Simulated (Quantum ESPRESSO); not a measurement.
Ba₂H₃I (P-3m1) under strain

```yaml
crystal:
  lattice:
    - [4.53640, 0.00000, 0.00000]
    - [-2.26820, 3.92864, 0.00000]
    - [0.00000, 0.00000, 8.11955]
  atoms:
    - { symbol: Ba, position: [0.66667, 0.33333, 0.68472] }
    - { symbol: Ba, position: [0.33333, 0.66667, 0.31528] }
    - { symbol: H, position: [0.66667, 0.33333, 0.35610] }
    - { symbol: H, position: [0.33333, 0.66667, 0.64390] }
    - { symbol: H, position: [0.00000, 0.00000, 0.50000] }
    - { symbol: I, position: [0.00000, 0.00000, 0.00000] }
```
The cell comes from the Materials Project (a computed structure). It is Ba2H3I in P-3m1; whether this form has been observed was not checked. Stability against distortions was not tested.

Isotropic strain: all lattice vectors are scaled together, so the volume changes by about three times as much; fractional positions kept.

Method: field gradients by a PBE PAW density (pw.x of a modified build of Quantum ESPRESSO, JTH datasets) with the all-electron reconstruction of Petrilli and co-workers, 30 Ha, k-mesh 6×6×3 through Γ. Values are those of the named site's first atom. Cores are frozen. Against all-electron runs on small test molecules, this scheme's |Vzz| missed by −3 to +1 % on H. Ba, I had no test against all-electron runs. Spin–orbit coupling is left out, a limit on Ba, I.

```csv
lattice scale factor,Vzz Ba (a.u.),Vzz I (a.u.)
0.98,0.634,0.637
1,0.595,0.711
1.02,0.560,0.769
```
